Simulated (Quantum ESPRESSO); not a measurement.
```
CaCl2
1.0
    6.40524     0.00000     0.00000
    0.00000     6.40524     0.00000
    0.00000     0.00000     4.18433
Ca Cl
2 4
Direct
  0.50000   0.50000   0.50000
  0.00000   0.00000   0.00000
  0.69680   0.69680   0.00000
  0.30320   0.30320   0.00000
  0.80320   0.19680   0.50000
  0.19680   0.80320   0.50000
```
The cell comes from the Materials Project (a computed structure). It is CaCl2 in P4₂/mnm; whether this form has been observed was not checked. Stability against distortions was not tested.

A lattice sum over point charges, one formal value an element (Ca +2, Cl -1), with no Sternheimer factor, costs far less than a self-consistent run. Taken along the main axis of each site's self-consistent tensor, it gives:

```csv
site,"V along that axis, point charges (a.u.)"
"Cl (atoms 3, 4, 5, 6)",-0.035
```

Problem. How do the values of the PAW reconstruction of the field gradient on a scalar-relativistic PBE ground state (a modified build of Quantum ESPRESSO, JTH datasets) compare?

Solution. 
```json
[
 {"site": "Cl", "Vzz, PAW (a.u.)": "-0.526", "PAW over point charges": "15"}
]
```
  Cores are frozen. Against all-electron runs on small test molecules, this scheme's |Vzz| missed by −3 to −9 % on Cl. Ca had no test against all-electron runs. Where η passes 0.9 the sign of Vzz means little.
